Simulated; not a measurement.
Total density of states per atom from the unnamed program at the LDA level (PAW), in 0.25 eV bins, energy from the Fermi level:

| E (eV) | states/eV/atom |
|---|---|
| -5.60 | 0.00 |
| -5.35 | 0.04 |
| -5.10 | 0.07 |
| -4.85 | 0.09 |
| -4.60 | 0.11 |
| -4.35 | 0.13 |
| -4.10 | 0.16 |
| -3.85 | 0.17 |
| -3.60 | 0.20 |
| -3.35 | 0.23 |
| -3.10 | 0.26 |
| -2.85 | 0.29 |
| -2.60 | 0.34 |
| -2.35 | 0.40 |
| -2.10 | 0.51 |
| -1.85 | 0.72 |
| -1.60 | 0.73 |
| -1.35 | 0.73 |
| -1.10 | 0.80 |
| -0.85 | 1.11 |
| -0.60 | 10.8 |
| -0.35 | 44.8 |
| -0.10 | 1.52 |
| 0.15 | 1.07 |
| 0.40 | 1.45 |
| 0.65 | 1.86 |
| 0.90 | 1.67 |
| 1.15 | 0.82 |
| 1.40 | 0.67 |
| 1.65 | 0.84 |
| 1.90 | 1.81 |
| 2.15 | 2.27 |
| 2.40 | 1.51 |
| 2.65 | 1.12 |
| 2.90 | 1.06 |
| 3.15 | 1.21 |
| 3.40 | 1.09 |
| 3.65 | 1.14 |
| 3.90 | 0.71 |

Question: Which compound is it?
A) Yb, hcp (Mg type)
B) K2S, anti-fluorite
C) KBr, rock salt
D) Li3Hg, Fm-3m (Li on 8c, Hg on 4a, Li on 4b)

Answer: A, Yb, hcp (Mg type). Within 0.5 eV of the Fermi level: Yb 4f 93 %, Yb 5d 7 %. Projections are on Löwdin-orthogonalised atomic valence shells; empty p or d shells of many metals are not among them.

Space group P6_3/mmc (hcp (Mg type)). The workflow started from an entry of the Crystallography Open Database (COD), which files this formula under 2 space groups. It is not the phase usual at ambient conditions (space group No. 225). The LDA relaxation kept the symmetry of its start; its stability against distortions is not shown here. The workflow began spin-polarised and lost its moments. The volume moved by -29 % from the start of the relaxation. The filed cell has a normal volume for Yb metal: LDA with the 4f shell in the valence overbinds it strongly, and the density of states belongs to this too small cell. The 4f shell is in the valence. No Hubbard U is applied. Scalar-relativistic: spin–orbit coupling is off unless named, which matters more the heavier the elements.

Potentials: the later of the program's two PAW sets.
